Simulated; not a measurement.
A run. Input:

Input:
```yaml
crystal:
  lattice:
    - [0.0, 2.1641769225, 2.1641769225]
    - [2.1641769225, 0.0, 2.1641769225]
    - [2.1641769225, 2.1641769225, 0.0]
  atoms:
    - { symbol: Be, position: [0.75, 0.75, 0.75] }
    - { symbol: Be, position: [0.25, 0.25, 0.25] }
    - { symbol: C, position: [0.0, 0.0, 0.0] }
kpoints:
  mp_grid: { grid: [11, 11, 11] }
basis: { xc_grid: 2 }
hamiltonian:
  xc: pbe
  pseudopotentials: { kind: paw }
scf:
  occupations: { method: gaussian, width: 0.01 }
relax:
  f_tol: 0.01
  max_steps: 60
  cell: { stress_tol: 0.03 }
output: { eigenvalues: true }
```

Output (shortened):

```
Pseudopotential: Be, paw, valence charge 2
Pseudopotential: C, paw, valence charge 4
Functional definition: PBE
Crystal: 3 atoms, lattice volume = 20.273 Å³
Basis set: ecut = 420 eV, 411 PW (Γ), exchange–correlation on 48×48×48 points (8 copies of the dense FFT grid, shifted against one another)
Bands: 8, of which v1, the nominal top of the filled ones, is band 4 counted from 1 (3 counted from 0)
Symmetry: 48 space group operations
Space group: Fm-3m (ITA 225), of the structure as read, at distance tolerance 2.7e-5 Å
k-points: 56 of 1331
SCF iter   1: F=—  HF=-437.172171 eV  |F-HF|=—  |Δ(HF+E_count)|=         —  Δρ=6.54e-4  dr2=1.82e-5  ethr=1.77e-3  ⟨swp⟩=6.0  Hψ=3354  notcnv=0
preconditioner: auto → none
SCF iter   2: F=—  HF=-437.172372 eV  |F-HF|=—  |Δ(HF+E_count)|=   2.01e-4  Δρ=3.34e-4  dr2=5.07e-6  ethr=2.28e-7  ⟨swp⟩=2.3  Hψ=1308  notcnv=0
SCF iter   3: F=—  HF=-437.172351 eV  |F-HF|=—  |Δ(HF+E_count)|=   2.10e-5  Δρ=1.26e-4  dr2=3.50e-6  ethr=6.34e-8  ⟨swp⟩=2.0  Hψ=672  notcnv=0
SCF iter   4: F=—  HF=-437.172350 eV  |F-HF|=—  |Δ(HF+E_count)|=   1.04e-6  Δρ=3.47e-5  dr2=2.54e-7  ethr=4.38e-8  ⟨swp⟩=2.1  Hψ=623  notcnv=0
iter 5 did not close the SCF: its close was put off for the readings that it lacked (scf_convergence_deferred on its scf_iter line)
SCF iter   5: F=-437.172350 eV  HF=-437.172350 eV  |F-HF|=5.49e-9  |Δ(HF+E_count)|=   6.12e-8  Δρ=6.55e-6  dr2=8.58e-9  ethr=3.18e-9  ⟨swp⟩=2.3  Hψ=639  notcnv=0
SCF iter   6: F=-437.172350 eV  HF=-437.172350 eV  |F-HF|=2.88e-10  |Δ(HF+E_count)|=   1.73e-9  Δρ=1.50e-6  dr2=4.49e-10  ethr=1.07e-10  ⟨swp⟩=1.4  Hψ=1345  notcnv=0
SCF 1 converged in 6 iterations: F = -437.172350 eV  dr2 = 4.49e-10
relax step   1: F+E_penalty+E_count = -437.17235012 eV  Δ(F+E_penalty+E_count) = +0.000e0 eV  max|allowed force component| = 3.547e-17 eV/Å  Δτ_max = 0.0000 Å  P = +0.013 GPa  Ω = 20.273 Å³  (6 SCF iters, dr2 threshold 1.00e-7 eV, accepted)
Crystal: 3 atoms, lattice volume = 20.273 Å³
iter 1 solved again at ethr=1.61e-8 eV; its pass at ethr=3.10e-3 eV (dr2=1.29e-6 eV) is discarded
SCF iter   1: F=—  HF=-437.172383 eV  |F-HF|=—  |Δ(HF+E_count)|=         —  Δρ=1.23e-6  dr2=2.08e-10  ethr=1.61e-8  ⟨swp⟩=3.1  Hψ=4834  notcnv=0
preconditioner: auto → none
SCF iter   2: F=—  HF=-437.172350 eV  |F-HF|=—  |Δ(HF+E_count)|=   3.25e-5  Δρ=5.57e-7  dr2=4.60e-11  ethr=2.60e-12  ⟨swp⟩=2.7  Hψ=780  notcnv=0
SCF iter   3: F=—  HF=-437.172350 eV  |F-HF|=—  |Δ(HF+E_count)|=  3.35e-12  Δρ=2.63e-7  dr2=1.43e-11  ethr=1.00e-12  ⟨swp⟩=5.0  Hψ=1563  notcnv=0
SCF iter   4: F=-437.172350 eV  HF=-437.172350 eV  |F-HF|=3.41e-13  |Δ(HF+E_count)|=  4.09e-12  Δρ=8.28e-8  dr2=5.56e-13  ethr=1.00e-12  ⟨swp⟩=4.9  Hψ=1445  notcnv=0
SCF 2 converged in 4 iterations: F = -437.172350 eV  dr2 = 5.56e-13
relax step   2: F+E_penalty+E_count = -437.17235012 eV  Δ(F+E_penalty+E_count) = -1.899e-10 eV  max|allowed force component| = 2.236e-17 eV/Å  Δτ_max = 0.0000 Å  P = +0.013 GPa  Ω = 20.273 Å³  stress off target by 1.29e-2 GPa  SCF on the basis re-selected at …
basis re-selected at this cell: Δ(F+E_penalty+E_count) = -1.899e-10 eV, ΔP =  0.000 GPa vs the last step
the relaxation is at rest under the 48 symmetry operations that the run kept from its start: a minimum is not shown …
SCF converged after 4 iterations
Stability not checked: this state was not tested for a lower state beside it, because too few of the mixer's solves of this state at the end of the SCF gave a …
Free energy (F): -437.172350 eV
Harris-Foulkes:  -437.172350 eV  (|F-HF|=3.41e-13)
Internal energy: -437.172350 eV  (E = F + TS)
E sigma→0 (E₀):  -437.172350 eV
Fermi energy:    10.225232 eV
--- Per-component energies (eV) ---
  E_band       = 25.250869
  E_kinetic    = 135.313392
  E_local      = -87.330633  (includes V_loc(G=0)·N_el)
  E_nonlocal   = 35.300383
  E_hartree    = 27.453441
  E_xc         = -89.307572
  E_vxc        = -103.452612  (∫ρ·V_xc dr)
  E_paw        = -218.377655  (= ΣΔE_a)
  E_vpaw       = -9.486546  (= ΣTr[D̂ρ^β])
  E_aug_tail   = 0.000007  (compensation charges beyond the density's cutoff)
  E_ewald      = -240.223712
  E_smearing   =  0.000000  (= −TS)
  E_closure    =  0.000000  (closes the sum)
  Σ components = -437.172350   (vs F -437.172350, Δ=0.00e0)
  [band-id]    e_kinetic+e_local+e_nonlocal+2·e_hartree+e_vxc+e_vpaw+e_augmentation_tail = 25.250872   (vs E_band 25.250869, Δ=2.75e-6)
--- Forces (eV/Å), atoms counted from 1 ---
  atom   1  Be     0.00000000     0.00000000     0.00000000
  atom   2  Be     0.00000000     0.00000000     0.00000000
  atom   3  C      0.00000000     0.00000000     0.00000000
  max |Σ_I F_I| component: 6.71e-17 eV/Å
--- Stress (GPa, compression-positive) ---
        0.012933       0.000000       0.000000
        0.000000       0.012933       0.000000
        0.000000       0.000000       0.012933
  P = ⅓ Tr σ = 0.0129 GPa (0.129 kbar)
--- Band table (eV; the first three rows and the last of 56) ---
  k-point 0: bands = ["-5.4435", "9.5919", "9.5919", "9.5919", "13.7294", "13.7294", "13.7294", "16.3455"]
  k-point 1: bands = ["-5.3117", "8.4615", "9.3353", "9.3353", "14.1048", "14.1048", "14.4526", "16.6612"]
  k-point 2: bands = ["-4.9203", "6.3739", "8.8105", "8.8105", "14.8053", "14.8053", "15.3227", "17.5254"]
  k-point 55: bands = ["-1.5616", "2.9571", "3.5903", "4.3695", "14.9689", "17.8293", "18.9897", "19.6969"]
--- Relaxed structure (1 steps of the walk, 1 accepted, 1 SCFs on fresh bases) ---
  F+E_penalty+E_count = -437.17235012 eV   max|allowed force component| = 2.236e-17 eV/Å   (the final SCF, on the basis selected at the relaxed cell)
  cell:  # Å, volume = 20.2725 Å³
    - [0.0, 2.1641769225, 2.1641769225]
    - [2.1641769225, 0.0, 2.1641769225]
    - [2.1641769225, 2.1641769225, 0.0]
  atoms:
    - { symbol: Be, position: [0.75, 0.75, 0.75] }
    - { symbol: Be, position: [0.24999999999999997, 0.24999999999999997, 0.24999999999999997] }
    - { symbol: C, position: [0.0, 0.0, 0.0] }
```

Cost: about 2.1 core-seconds (a rough figure) on shared cores.

The PBE relaxation kept the symmetry of its start.

Potentials: the later of the program's two PAW sets.

The program is a plane-wave DFT code.
